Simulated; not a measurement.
SiRu:
Space group Pm-3m (No. 221); a = b = c = 2.9097 Å, α = β = γ = 90.00°

```csv
atom,site,symmetry,x,y,z
Si,1b,m-3m,0.5000,0.5000,0.5000
Ru,1a,m-3m,0.0000,0.0000,0.0000
```

Relaxed with PBEsol.

### Question
Which orbitals make up the states near the Fermi level in plane-wave PAW PBEsol?

### Answer
Within 0.5 eV of the Fermi level: Ru 4d 48 %, Si 3p 21 %, Si 3s 19 %, outside the projected shells 10 %. Projections are on Löwdin-orthogonalised atomic valence shells; empty p or d shells of many metals are not among them.

### Question
Tabulate the density of states.

### Answer
States/eV per cell of 2 atoms, in 0.25 eV bins, energy from the Fermi level.

| E (eV) | total | Ru 4d | Si 3p | Si 3s |
|---|---|---|---|---|
| -7.85 | 0.21 | 0.07 | 0.10 | 0.02 |
| -7.60 | 0.24 | 0.07 | 0.12 | 0.02 |
| -7.35 | 0.29 | 0.08 | 0.15 | 0.02 |
| -7.10 | 0.53 | 0.21 | 0.25 | 0.03 |
| -6.85 | 0.77 | 0.33 | 0.36 | 0.03 |
| -6.60 | 1.07 | 0.47 | 0.50 | 0.03 |
| -6.35 | 1.57 | 0.70 | 0.74 | 0.04 |
| -6.10 | 1.70 | 0.80 | 0.75 | 0.04 |
| -5.85 | 1.20 | 0.61 | 0.49 | 0.03 |
| -5.60 | 1.05 | 0.58 | 0.40 | 0.03 |
| -5.35 | 1.34 | 0.88 | 0.39 | 0.02 |
| -5.10 | 1.50 | 1.05 | 0.40 | 0.01 |
| -4.85 | 1.78 | 1.19 | 0.55 | 0.00 |
| -4.60 | 1.48 | 0.90 | 0.53 | 0.00 |
| -4.35 | 1.03 | 0.72 | 0.28 | 0.00 |
| -4.10 | 0.34 | 0.26 | 0.06 | 0.00 |
| -3.85 | 0.75 | 0.62 | 0.09 | 0.00 |
| -3.60 | 2.01 | 1.72 | 0.20 | 0.01 |
| -3.35 | 2.22 | 1.94 | 0.20 | 0.01 |
| -3.10 | 1.79 | 1.47 | 0.22 | 0.02 |
| -2.85 | 2.30 | 1.84 | 0.34 | 0.03 |
| -2.60 | 2.33 | 1.87 | 0.33 | 0.03 |
| -2.35 | 2.15 | 1.80 | 0.22 | 0.03 |
| -2.10 | 2.59 | 2.24 | 0.19 | 0.03 |
| -1.85 | 2.01 | 1.68 | 0.19 | 0.04 |
| -1.60 | 1.57 | 1.29 | 0.16 | 0.04 |
| -1.35 | 1.26 | 1.05 | 0.13 | 0.03 |
| -1.10 | 1.19 | 0.96 | 0.12 | 0.05 |
| -0.85 | 0.78 | 0.58 | 0.10 | 0.05 |
| -0.60 | 0.37 | 0.20 | 0.08 | 0.05 |
| -0.35 | 0.30 | 0.15 | 0.06 | 0.04 |
| -0.10 | 0.20 | 0.11 | 0.03 | 0.03 |
| 0.15 | 0.27 | 0.12 | 0.06 | 0.06 |
| 0.40 | 0.29 | 0.12 | 0.06 | 0.07 |
| 0.65 | 1.01 | 0.72 | 0.17 | 0.08 |
| 0.90 | 2.41 | 1.64 | 0.57 | 0.13 |
| 1.15 | 1.92 | 1.19 | 0.51 | 0.13 |
| 1.40 | 1.08 | 0.55 | 0.36 | 0.11 |
| 1.65 | 0.86 | 0.37 | 0.31 | 0.11 |
| 1.90 | 0.71 | 0.26 | 0.28 | 0.10 |
| 2.15 | 0.61 | 0.20 | 0.24 | 0.10 |
| 2.40 | 0.52 | 0.16 | 0.20 | 0.10 |
| 2.65 | 0.50 | 0.14 | 0.19 | 0.12 |
| 2.90 | 0.69 | 0.19 | 0.26 | 0.18 |
| 3.15 | 1.07 | 0.30 | 0.32 | 0.33 |
| 3.40 | 1.01 | 0.28 | 0.29 | 0.31 |
| 3.65 | 0.76 | 0.19 | 0.27 | 0.20 |
| 3.90 | 0.70 | 0.17 | 0.28 | 0.14 |
| 4.15 | 0.70 | 0.16 | 0.30 | 0.11 |
| 4.40 | 0.89 | 0.19 | 0.31 | 0.08 |
| 4.65 | 1.00 | 0.20 | 0.34 | 0.07 |

The workflow started from a Materials Project entry (that database holds measured and hypothetical structures alike); the Crystallography Open Database copy checked does not list it. Its standing as an ambient phase is unchecked. The cell was relaxed with PBEsol under the symmetry of its start; whether a distortion lowers the energy is not shown. The run is not spin-polarised. Spin–orbit coupling is left out wherever it is not named.

Potentials: the earlier of the program's two PAW sets. The files were generated under PBE; for other functionals the program regenerates the frozen cores, and for LDA and PBEsol the local potential too.
